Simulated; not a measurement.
Cu3Au (Cu3Au type)

```yaml
crystal:
  lattice:
    - [3.73477, 0.00000, 0.00000]
    - [0.00000, 3.73477, 0.00000]
    - [0.00000, 0.00000, 3.73477]
  atoms:
    - { symbol: Cu, position: [0.00000, 0.50000, 0.50000] }
    - { symbol: Cu, position: [0.50000, 0.50000, 0.00000] }
    - { symbol: Cu, position: [0.50000, 0.00000, 0.50000] }
    - { symbol: Au, position: [0.00000, 0.00000, 0.00000] }
```

E(V) scan at fixed shape, V₀ the volume above. Symmetry pins the atoms to their sites.

These are r2SCAN (plane waves to 500 eV, PAW, scalar-relativistic) values and carry that method's errors. k mesh 13×13×13 (Γ-centred), Fermi-Dirac smearing 0.05 eV. The energy includes the smearing's −TS. Compression counts positive. Cu3Au is run without spin polarisation. Cu3Au was relaxed with its symmetry unable to fall. Spin-orbit coupling is left out, though Au is heavy. The zero of ΔE is the relaxed starting cell. The last digit holds for this mesh only.

```csv
V (Å³/atom),ΔE (meV/atom)
10.940,239.7
11.287,156.0
11.634,93.7
11.982,49.6
12.329,withheld
12.676,4.9
13.024,0.0
13.371,4.4
13.718,16.6
14.066,35.5
14.413,60.0
14.760,89.2
15.107,122.3
```

Task: Fit a third-order Birch-Murnaghan form (E₀, V₀, B₀, B₀′ free) to the given rows and predict ΔE at V = 12.329.

Result: Least squares on the 12 given rows: ΔE = E₀ + (9V₀B₀/16)·y²·[2 + (B₀′ − 4)y], y = (V₀/V)^(2/3) − 1, with V₀ = 13.024 Å³/atom, B₀ = 160.2 GPa (160.2 GPa = 1 eV/Å³; the term in eV is multiplied by 1000), B₀′ = 5.25, E₀ = 0.00 meV/atom; root-mean-square residual 0.05 meV/atom. At 12.329 the fit gives 20.8 meV/atom; the calculation gives 20.8 meV/atom, the same to the digits shown. For the pressure the fit gives 10.1 GPa against the computed 10.1 GPa.

(A scan under strain: stresses follow from slopes of the energy per volume, elastic moduli from its curvatures.)
